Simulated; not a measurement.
Property card for AlPt

AlPt (rock salt, Fm-3m), a = 5.0807 Å, b = 5.0807 Å, c = 5.0807 Å, α = 90.00°, β = 90.00°, γ = 90.00°; the cell used has 2 atoms.

Space group Fm-3m (No. 225), rock salt; conventional cell a = b = c = 5.081 Å, α = β = γ = 90.00°.

Method: PBEsol in a plane-wave PAW code. Structure relaxed to zero pressure with the same functional. Other levels are named where they apply.

### Cell and energy

```yaml
volume_per_atom: 16.39 Å³
density: 11.25 g/cm³
Formation energy from the elements (no fitted shifts): -0.56 eV/atom
```

### Electronic structure

```yaml
electronic_character: metallic (no gap)
Density of states at the Fermi level: 0.39 states/eV per atom (mean over ±0.08 eV)
Gap with spin–orbit coupling: none (metallic)
```

### Mechanics

```yaml
Bulk modulus (Birch–Murnaghan fit): 1480 kbar
Pressure derivative B′: 4.5
Elastic constants (relaxed ions, GPa): C11 = 289, C12 = 77.7, C44 = 1.0
mechanical_stability: marginal (the smallest eigenvalue of C is near zero)
```

### Phonons

```yaml
highest_zone_centre_frequency: 223 cm^-1
zone_centre_stability: no imaginary mode at Γ
```

The start of the workflow was typed in or built on a structure type; neither database checked (COD, Materials Project) lists it. Its standing as an ambient phase is unchecked. The PBEsol relaxation kept the symmetry of its start. The run is not spin-polarised. As this level gives no gap, shear constants depend on the k-mesh and smearing (Fermi–Dirac, 0.1 eV here). As this level gives no gap, phonon frequencies hold no LO–TO term and depend on the k-mesh and smearing (Fermi–Dirac, 0.1 eV here). The references are the lowest solids computed at this level, not always the standard phases. Spin–orbit coupling is left out wherever it is not named.

Potentials: the earlier of the program's two PAW sets. The files were generated under PBE; for other functionals the program regenerates the frozen cores, and for LDA and PBEsol the local potential too.
